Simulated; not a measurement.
## Structures of CsCaBr3: which is lowest?

Plane-wave DFT with scalar-relativistic PAW potentials, cutoff 420 eV, Γ-centred meshes chosen by cell and gap, Gaussian smearing with energies taken to zero width. Every cell was relaxed (cell and atoms) in a run of its own, within the symmetry of its start. Functional: PBE.

Relaxed structures (starts from databases or built by putting these elements on another compound's sites):
A. Pm-3m, 5 atoms in the computed cell, a = 5.766 Å; sites (symmetry × multiplicity) Cs m-3m × 1, Ca m-3m × 1, Br 4/mm.m × 3; start: database
B. Cmcm, 10 atoms in the computed cell, a = 4.399 Å, b = 15.307 Å, c = 11.179 Å; sites (symmetry × multiplicity) Cs m2m × 4, Ca 2/m.. × 4, Br m.. × 8 + m2m × 4; start: built
C. R-3c, 10 atoms in the computed cell, a = 8.802 Å, c = 23.831 Å; sites (symmetry × multiplicity) Cs -3. × 6, Ca 32 × 6, Br .2 × 18; start: built
D. P6_3/mmc, 10 atoms in the computed cell, a = 8.002 Å, c = 7.229 Å; sites (symmetry × multiplicity) Cs -6m2 × 2, Ca -3m. × 2, Br mm2 × 6; start: built

Problem. Rank them by energy. Could pressure change the order?

Solution.
| structure | group | E − E(lowest) (meV/atom) | V (Å³/atom) | gap on mesh (eV) |
| --- | --- | --- | --- | --- |
| A | Pm-3m | 0.0 | 38.34 | 4.39 |
| B | Cmcm | 11.2 | 37.63 | 4.34 |
| D | P6_3/mmc | 13.7 | 40.09 | 4.21 |
| C | R-3c | 206 | 53.29 | 3.90 |

A is lowest, 11 meV/atom under B. The two lowest differ in volume by under 3 %, too little for a first-order estimate of what pressure does to that pair (other pairs aren't weighed here); with rigid cells even 3 % in favour of the higher one would need about 2 GPa. Other structures may lie lower than all of these, and vibrations aren't counted.

Spin-orbit coupling is left out, which matters for the bands of heavy elements. The gap is read on a mesh, which can miss the band edges, so it can be too wide.

Timing: 4 timed runs behind this (PBE cell relaxation; inputs of 5 to 10 atoms) took 12 s to 6.7 min of wall time each, on one thread of various Arm Neoverse and Intel Xeon processors. Launch command: `dft run input.yaml --threads 1 --pin off --max-ram 2560MiB --backend cpu --events-out ev --progress --plain --runs-dir out`. The hosts were shared with other jobs. The program was a development build.
